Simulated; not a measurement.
A starting guess for Ta2SiB2:

```
CELL_PARAMETERS angstrom
      2.93720     0.00000     0.00000
     -1.46860     2.54369     0.00000
      0.00000     0.00000     7.56970
ATOMIC_POSITIONS crystal
  Ta 0.33333 0.66667 0.69940
  Ta 0.33333 0.66667 0.30060
  Si 0.00000 0.00000 0.00000
  B  0.00000 0.00000 0.50000
  B  0.66667 0.33333 0.50000
```

### Question
What pressure and largest force component does DFT-PBEsol with PAW potentials find here?

### Answer
22.3 GPa and 3.66 eV/Å.

### Question
Cell and atoms are relaxed under the start's symmetry. What changes?

### Answer
The volume grows by 4.1 % and the energy changes by -261 meV/atom; space group P-6m2. Structure at the end of this first relaxation, on a coarse k-mesh:
```
CELL_PARAMETERS angstrom
      3.13871     0.00000     0.00000
     -1.56936     2.71821     0.00000
      0.00000     0.00000     6.89754
ATOMIC_POSITIONS crystal
  Ta 0.33333 0.66667 0.72731
  Ta 0.33333 0.66667 0.27269
  Si 0.00000 0.00000 0.00000
  B  0.00000 0.00000 0.50000
  B  0.66667 0.33333 0.50000
```

The start of the workflow was typed in or built on a structure type; neither database checked (COD, Materials Project) lists it. Whether it is the stable phase at ambient conditions was not checked. The PBEsol relaxation kept the symmetry of its start; whether a distortion lowers the energy is not shown. The run is not spin-polarised. Spin–orbit coupling is left out wherever it is not named.

Potentials: the earlier of the program's two PAW sets. The files were generated under PBE; for other functionals the program regenerates the frozen cores, and for LDA and PBEsol the local potential too.
